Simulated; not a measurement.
AuCu3-type GdIr3

The computed numbers are results of PBE, scalar-relativistic (collinear spin) in a plane-wave PAW code at 420 eV, 8×8×8 k-mesh, Gaussian smearing of 0.05 eV; PAW files: the program's generated set soft_2.

```
Gd Ir
1.0
     4.07101    0.00000    0.00000
     0.00000    4.07101    0.00000
     0.00000    0.00000    4.07101
Gd Ir
1 3
Cartesian
  0.0000 0.0000 0.0000
  0.0000 2.0355 2.0355
  2.0355 2.0355 0.0000
  2.0355 0.0000 2.0355
```

The start was a prototype's sites filled with these elements, not a measured cell.

Magnetic state: ferromagnetic, site spin moments Gd 6.88 μB.

Cell and atoms are those of this level's equilibrium.

The cell has space group Pm-3m (read at 0.01 Å). In it the stress is -0.03, -0.03, -0.03, 0.00, 0.00, 0.00 GPa and the largest force component 0.000 eV/Å. Each change below starts from this cell, without further relaxation. Stress is in GPa, positive in compression, in the order xx, yy, zz, yz, xz, xy; energies are counted from the cell above and are free energies with the smearing's entropy, which match forces and stress in a metal.

Question: One atom was moved along a Cartesian axis, and these forces appeared. Which atom, and about how far?
```tsv
atom	Fx (eV/Å)	Fy	Fz
Gd1	0.000	0.000	0.511
Ir2	0.000	0.000	0.084
Ir3	0.000	0.000	0.169
Ir4	0.000	0.000	-0.764
```

Answer: Atom 4 (Ir) is moved by 0.08 Å along z; the energy changes by 30.6 meV per cell.

Question: One atom was moved along a Cartesian axis, and these forces appeared. Which atom, and about how far?
```tsv
atom	Fx (eV/Å)	Fy	Fz
Gd1	0.000	0.319	0.000
Ir2	0.000	0.053	0.000
Ir3	0.000	-0.478	0.000
Ir4	0.000	0.106	0.000
```

Answer: Atom 3 (Ir) is moved by 0.05 Å along y; the energy changes by 12.0 meV per cell.

Question: What stress follows from an engineering strain of -2 % in zz, atoms carried along?

Answer: 3.46, 3.46, 6.02, 0.00, 0.00, 0.00 GPa; the energy changes by 24.7 meV per cell.
The change of the stress over the strain gives a clamped-atom stiffness of about 302 GPa for this component, a secant value that lies under the elastic constant in tension and over it in compression, by several per cent for each per cent of strain.
In a harmonic crystal the energy would rise by V(½Cε² − σ₀ε), with σ₀ the stress of the unstrained cell, = 25.2 meV, which matches.

Question: A single strain component, atoms carried along, gave the stress -0.01, 0.10, 0.10, -2.44, 0.00, 0.00. Which component, and about how large?

Answer: An engineering strain of 2 % in yz; the energy changes by 10.2 meV per cell.

Question: All atoms and the cell are disturbed at random:
```xyz
4
Lattice="4.0410 0.0074 0.0480 0.0074 4.0593 -0.0323 0.0480 -0.0323 4.1134" Properties=species:S:1:pos:R:3 pbc="T T T"
Gd   -0.0365   -0.0170    0.0309
Ir    0.0808    2.0091    2.1058
Ir    2.0047    2.0402   -0.0284
Ir    2.0474    0.0022    2.0207
```
Give the energy change, the stress and the forces.

Answer: 83.8 meV per cell; stress 1.76, 0.90, -0.22, 1.95, -2.59, -0.56 GPa. Spin moments: Gd 6.86 μB.
```
atom  Fx (eV/Å)      Fy      Fz
 Gd1      0.378   0.245  -0.350
 Ir2     -0.116  -0.050  -0.501
 Ir3      0.009  -0.162   0.080
 Ir4     -0.271  -0.033   0.772
```

Question: All atoms and the cell are disturbed at random:
```xyz
4
Lattice="4.1097 -0.0121 0.0127 -0.0121 4.0468 0.0310 0.0127 0.0310 4.0833" Properties=species:S:1:pos:R:3 pbc="T T T"
Gd    0.0576   -0.1176   -0.0187
Ir    0.0181    2.0935    2.1671
Ir    2.0579    2.0245   -0.0449
Ir    1.9766    0.0653    2.0235
```
Give the energy change, the stress and the forces.

Answer: 315.7 meV per cell; stress 0.05, 2.53, 1.97, 0.14, -0.36, 0.71 GPa. Spin moments: Gd 6.85; Ir -0.05 μB.
| atom | Fx (eV/Å) | Fy | Fz |
| --- | --- | --- | --- |
| Gd1 | -1.106 | 1.746 | 0.860 |
| Ir2 | -0.232 | -1.152 | -1.310 |
| Ir3 | 0.212 | -0.668 | 0.411 |
| Ir4 | 1.127 | 0.073 | 0.039 |

Without a U the 4f levels of Gd lie too near the Fermi level, so their share of the states there, and what hangs on it, is overstated. No spin–orbit coupling, a notable omission for heavy elements. The run wasn't fully tested for a lower electronic state. Site moments are of spin, integrated over atomic spheres. The moments were started parallel, and the real magnetic order may be another.

Cost: 7 timed runs behind this (inputs of 4 atoms) took 26 s to 2.6 min of wall time each (median 51 s), on 2 threads of Arm Neoverse V1. Launch command: `dft run input.yaml --threads 2 --pin off --max-ram 2662MiB --backend cpu --events-out ev --progress --plain --runs-dir out`. The hosts were shared with other jobs. The program was a development build.
